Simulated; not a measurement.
### Question
Ti₃AlC (anti-perovskite, Pm-3m) is relaxed with DFT-PBE with PAW potentials. What lattice parameters of the conventional cell result?

### Answer
a = 4.179 Å.

### Question
Is it a metal or does it have a gap at this level?

### Answer
No gap at this level.

The workflow started from a Materials Project entry (that database holds measured and hypothetical structures alike); the Crystallography Open Database copy checked does not list it. Whether it is the stable phase at ambient conditions was not checked. The PBE relaxation kept the symmetry of its start; its stability against distortions is not shown here. The run is not spin-polarised.

Potentials: the later of the program's two PAW sets.
